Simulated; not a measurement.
BPO4, first-principles data

BPO4:
Space group I-4 (No. 82); a = 4.3511 Å, b = 4.3511 Å, c = 6.6601 Å, α = 90.00°, β = 90.00°, γ = 90.00°

```json
[
 {"atom": "B", "site": "2d", "symmetry": "-4..", "x": "0.5000", "y": "0.0000", "z": "0.2500"},
 {"atom": "P", "site": "2a", "symmetry": "-4..", "x": "0.0000", "y": "0.0000", "z": "0.0000"},
 {"atom": "O", "site": "8g", "symmetry": "1", "x": "0.2586", "y": "0.1384", "z": "0.1269"}
]
```
(The calculation used a cell of 6 atoms; values per cell refer to that cell.)

Space group I-4 (No. 82); conventional cell a = 4.351 Å, b = 4.351 Å, c = 6.660 Å, α = 90.00°, β = 90.00°, γ = 90.00°.

Method: r²SCAN in a plane-wave PAW code. Structure relaxed to zero pressure with the same functional. Other levels are named where they apply.

Cell and energy:

```json
{
  "volume_per_atom": "10.51 Å³",
  "density": "2.79 g/cm³",
  "Formation energy from the elements (no fitted shifts)": "-2.45 eV/atom"
}
```

Electronic structure:

```json
{
  "band_gap": "8.25 eV (indirect)",
  "valence_band_maximum": "at M",
  "conduction_band_minimum": "at Γ",
  "smallest_direct_gap_on_the_standard_path": "8.46 eV"
}
```

The workflow started from a Materials Project entry (that database holds measured and hypothetical structures alike); the Crystallography Open Database files this formula in space group No. 82, but the cells were not matched. Whether it is the stable phase at ambient conditions was not checked. The cell was relaxed with r²SCAN under the symmetry of its start; whether a distortion lowers the energy is not shown. The references are the lowest solids computed at this level, not always the standard phases (solids in place of the gases).

Potentials: the earlier of the program's two PAW sets.
